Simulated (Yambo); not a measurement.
Yambo run on HgO (space group Pnma, No. 62). The wavefunctions come from this Quantum ESPRESSO step (PBEsol, PseudoDojo standard norm-conserving files, scalar-relativistic):

```
&CONTROL
  calculation = 'nscf'
  pseudo_dir = './pseudo'
  outdir = './out'
/
&SYSTEM
  ibrav = 0
  nat = 8
  ntyp = 2
  ecutwfc = 84.0
  ecutrho = 336.0
  occupations = 'fixed'
  force_symmorphic = .true.
  nbnd = 222
/
&ELECTRONS
  conv_thr = 8e-09
  diago_full_acc = .true.
  diago_thr_init = 1e-08
/
ATOMIC_SPECIES
O 15.9990 O.upf
Hg 200.5920 Hg.upf
CELL_PARAMETERS angstrom
  6.671082682000   0.000000000000   0.000000000000
  0.000000000000   5.610520978000   0.000000000000
  0.000000000000   0.000000000000   3.623382607000
ATOMIC_POSITIONS crystal
O   0.863198905900   0.750000000000   0.075731048600
O   0.136801094100   0.250000000000   0.924268951400
O   0.636801094100   0.250000000000   0.575731048600
O   0.363198905900   0.750000000000   0.424268951400
Hg   0.614682529800   0.750000000000   0.747301460200
Hg   0.385317470200   0.250000000000   0.252698539800
Hg   0.885317470200   0.250000000000   0.247301460200
Hg   0.114682529800   0.750000000000   0.752698539800
K_POINTS automatic
2 2 4 0 0 0
```

Yambo input:

```
rim_cut
gw0
dyson
el_el_corr
HF_and_locXC
ppa
em1d
RandQpts= 1000000
RandGvec= 1 Ry
EXXRLvcs= 84 Ry
VXCRLvcs= 336 Ry
Chimod= "HARTREE"
% BndsRnXp
 17 | 221 |
%
NGsBlkXp= 7 Ry
% LongDrXp
 1.0 | 1.0 | 1.0 |
%
PPAPntXp= 27.2114 eV
% GbndRnge
 1 | 221 |
%
GTermKind= "BG"
DysSolver= "n"
ExtendOut
% QPkrange
 1 | 1 | 52 | 53 |
 3 | 3 | 52 | 53 |
 4 | 4 | 52 | 53 |
 5 | 5 | 52 | 53 |
 6 | 6 | 52 | 53 |
 9 | 9 | 52 | 53 |
 10 | 10 | 52 | 53 |
 12 | 12 | 52 | 53 |
%
```

k points by index: 1 = Γ, 3 = (0, 0, -0.5), 4 = (0, -0.5, 0), 5 = (0, -0.5, 0.25), 6 = (0, -0.5, -0.5), 9 = (-0.5, 0, -0.5), 10 = (-0.5, -0.5, 0), 12 = (-0.5, -0.5, -0.5).

Table of the .qp output:

```
#    K-point    Band    Eo [eV]    E [eV]    E-Eo [eV]    Vxc [eV]    Vnlxc [eV]    Sc|Eo [eV]    Sc|E [eV]    dSc/dw|Eo [eV]    Re(Z)    Im(Z)
#
    1    52    -0.700475    -1.156499    -0.456024    -19.97776    -25.51705    4.950333    5.083275    -7.929035    0.774356    -0.002042
    1    53    1.222305    1.913040    0.690735    -20.84247    -18.87799    -1.098878    -1.273740    -6.888328    0.797993    -0.001177
    3    52    -0.669178    -1.096250    -0.427071    -19.93405    -25.52177    5.033990    5.160656    -8.066336    0.771341    -0.002174
    3    53    3.719993    4.720202    1.000209    -17.92890    -13.35954    -3.315286    -3.569158    -6.902380    0.797626    -0.005650
    4    52    -0.065499    -0.423337    -0.357838    -20.92127    -26.19655    4.813188    4.917434    -7.924274    0.774464    -0.001412
    4    53    1.740749    2.519957    0.779207    -18.74515    -15.73262    -2.042152    -2.233322    -6.675557    0.803003    -0.001181
    5    52    0.000000    -0.334548    -0.334548    -21.03934    -26.16519    4.694343    4.791299    -7.883068    0.775373    -0.001396
    5    53    2.341999    3.102760    0.760761    -16.75634    -13.21094    -2.603689    -2.784636    -6.471611    0.807865    -0.001251
    6    52    -0.121570    -0.477187    -0.355617    -21.00601    -26.30958    4.843946    4.947944    -7.954721    0.773793    -0.001436
    6    53    4.013490    4.733361    0.719871    -14.28238    -10.13932    -3.265607    -3.423182    -5.955142    0.820443    -0.001892
    9    52    -0.978237    -1.378748    -0.400511    -19.43807    -25.17134    5.209956    5.332753    -8.338802    0.765431    -0.001863
    9    53    3.063415    3.883690    0.820275    -15.25725    -10.71792    -3.539618    -3.719056    -5.951838    0.820527    -0.001298
    10    52    -0.488418    -0.851686    -0.363268    -20.29115    -25.24321    4.484390    4.588794    -7.817739    0.776819    -0.001452
    10    53    2.931797    3.751212    0.819414    -17.10438    -13.22531    -2.864596    -3.059659    -6.477138    0.807733    -0.001145
    12    52    -0.630937    -1.012381    -0.381444    -20.10090    -25.22753    4.634737    4.745182    -7.875743    0.775534    -0.001585
    12    53    3.391713    4.182805    0.791091    -14.49708    -9.942558    -3.594157    -3.763429    -5.821593    0.823762    -0.001465
```
(The two width columns are left out.) Convergence of these settings isn't established.

Spin-orbit coupling is not included.

Geometry relaxed with PBE+D3(BJ).
